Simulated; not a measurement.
Simulated powder pattern, Cu Kα, λ = 1.54184 Å (kinematic, ideal powder, no thermal factors, no anomalous dispersion; the 30 strongest lines at most, above 1 %, up to 2θ = 90°):

```json
[
 {"2θ (°)": "23.43", "I/Imax (%)": "100"},
 {"2θ (°)": "38.73", "I/Imax (%)": "79"},
 {"2θ (°)": "45.76", "I/Imax (%)": "49"},
 {"2θ (°)": "55.92", "I/Imax (%)": "13"},
 {"2θ (°)": "61.46", "I/Imax (%)": "20"},
 {"2θ (°)": "70.10", "I/Imax (%)": "26"},
 {"2θ (°)": "75.05", "I/Imax (%)": "15"},
 {"2θ (°)": "83.08", "I/Imax (%)": "8.4"},
 {"2θ (°)": "87.82", "I/Imax (%)": "15"}
]
```

The pattern belongs to a structure relaxed with DFT-r²SCAN with PAW potentials.

The compound is AgI.

Question: Give the crystal system and the lattice parameters.

Answer: cubic, F-43m; a = 6.577 Å.

The r²SCAN relaxation kept the symmetry of its start; phonons on a q-mesh show no instability. The run is not spin-polarised. Spin–orbit coupling is left out wherever it is not named.

Potentials: the later of the program's two PAW sets.
